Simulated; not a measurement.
This log comes from an electronic-structure code, run on a 4-atom cell of Mg2TeS (P1) from a materials database. The cell was relaxed with r2SCAN and then strained (xy shear, engineering strain (angle) +4.06 %), with the atoms relaxed again with r2SCAN; k points keep the names of the unstrained zone.

Structure:
```
CELL_PARAMETERS angstrom
2.16253 1.27747 7.04219
-2.11243 1.19068 7.04219
-0.05010 -2.46815 7.04219
ATOMIC_POSITIONS crystal
Mg 0.99549 0.98581 0.99138
Mg 0.51346 0.50692 0.51026
Te 0.11629 0.12983 0.12237
S 0.62475 0.62744 0.62599
```

The output, standing remarks left out:
```
scf.n_extra_bands = 5 over 21 filled bands (N_el = 42.0): the run solves 26 bands
Functional definition: r2SCAN
Crystal: 4 atoms, lattice volume = 111.410 Å³
Basis set: ecut = 500 eV, 2851 PW (Γ), FFT grids on a1−a2, a2−a3, a2
Bands: 26, of which v1, the nominal top of the filled ones, is band 21 counted from 1 (20 counted from 0)
Symmetry: 1 space group operations
Space group: P1 (ITA 1)
k-points: 260 of 512 (time reversal used)
preconditioner: auto → Resta (q_TF=auto, 2.319 Å⁻¹)  ε∞=3.1  [insulator: Δε(μ)=2.019 eV  ℏωp=14.1 eV]
SCF 1 converged in 6 iterations: F = -11758.571497 eV  dr2 = 8.98e-8
NSCF: frozen V_eff on 8 k-points
SCF converged after 6 iterations
Free energy (F): -11758.571497 eV
Fermi energy:    4.702020 eV
--- Per-component energies (eV) ---
  E_band       = -1075.903703
  E_kinetic    = 438.797986
  E_local      = -5255.261197
  E_nonlocal   = -90.201169
  E_hartree    = 2292.987055
  E_xc         = -262.237569
  E_vxc        = -286.175113
  E_paw        = -5889.680299
  E_vpaw       = -485.485463
  E_vtau       = 16.443972
  E_ewald      = -2993.098937
  E_core_change = 0.122672
--- Forces (eV/Å), atoms counted from 1 ---
  atom   1  Mg    -0.00010      0.00018    -0.00305
  atom   2  Mg      0.00015    -0.00004      0.00263
  atom   3  Te    -0.00063    -0.00008    -0.00002
  atom   4  S       0.00054    -0.00007      0.00045
--- Stress (GPa, compression-positive) ---
       -0.045554      -0.819144       0.278045
       -0.819144       0.035155      -0.000384
        0.278045      -0.000383      -0.011980
  P = ⅓ Tr σ = -0.0075 GPa (-0.075 kbar)
--- Band table (eV; the first three rows and the last of 260) ---
  k-point 0: bands = […, 0.3826, 2.4697, 2.6178, 3.5393, 4.4402, 4.7020, 6.6551, 9.0135, 10.4935, 10.7460, …]
  k-point 1: bands = […, 0.5053, 2.1523, 2.4815, 3.4657, 3.8492, 4.4235, 7.1883, 9.5581, 10.1269, 10.5960, …]
  k-point 2: bands = […, 0.8340, 1.4451, 2.3220, 2.6171, 3.2590, 4.0838, 8.0771, 9.2061, 9.9467, 10.8014, …]
  k-point 259: bands = […, 1.4939, 1.8286, 2.4794, 2.6265, 4.4013, 4.6654, 7.8381, 9.2677, 10.0920, 10.8360, …]
```

The file bands.tsv (bands near the Fermi energy, numbered from 0, rounded):
```tsv
# k_distance	band_16	band_17	band_18	band_19	band_20	band_21	band_22	band_23	band_24
# fermi_ev = 4.702020
# [0, 0, 0] at k_distance = 0.000000
# [-0.5, -0.5, -0.5] at k_distance = 0.446110
# [-0.5, -0.187139379, -0.812860621] at k_distance = 1.382374
# [-0.187139379, 0.187139379, -0.5] at k_distance = 1.698145
# [0, 0, -0.5] at k_distance = 2.248587
# [0, 0.3435696895, -0.3435696895] at k_distance = 2.776951
# [-0.3435696895, 0, -0.6564303105] at k_distance = 3.078895
# [-0.5, 0, -0.5] at k_distance = 3.530853
# levels_relative_to = fermi_ev
0.000	-2.232	-2.084	-1.163	-0.262	0.000	1.953	4.311	5.792	6.044
0.446	-2.873	-2.223	-2.076	-0.301	-0.037	3.136	4.566	5.390	6.134
1.382	-3.629	-3.271	-2.466	-2.092	-1.595	3.763	4.027	5.123	6.308
1.698	-3.624	-3.269	-2.458	-2.083	-1.595	3.744	4.025	5.214	6.319
2.249	-3.529	-2.847	-2.572	-2.131	-1.003	3.525	4.076	5.056	5.953
2.777	-3.559	-3.357	-2.468	-2.085	-1.618	3.646	4.379	5.161	6.151
3.079	-3.583	-3.331	-2.508	-2.107	-1.609	3.704	4.354	5.031	6.028
3.531	-3.875	-2.744	-2.276	-1.349	-1.055	2.488	3.551	3.940	5.752
```
In order the rows are Γ, T, H₂, H₀, L, S₀, S₂, F.

Question: Which of these blocks stood in the input: relax, gw, phonons, dielectric, magnetization (spin_orbit)?

Answer: None of them. A single point prints forces and stress when the output block asks for them.

Question: Which k mesh was typed?

Answer: 8×8×8, Γ-centred.

Question: How were the bands filled?

Answer: Fixed occupations.

Run as `dft run input.yaml --threads 4 --pin off --max-ram 4608MiB --backend cpu --events-out ev --progress --plain --runs-dir out`. It took 87 s on 4 threads of Arm Neoverse N1, on a shared host; peak host memory 1.1 GiB.

No spin polarisation and no zero-point or thermal motion.

Spin-orbit coupling is left out, which matters wherever the heavy atoms make up the band edges.
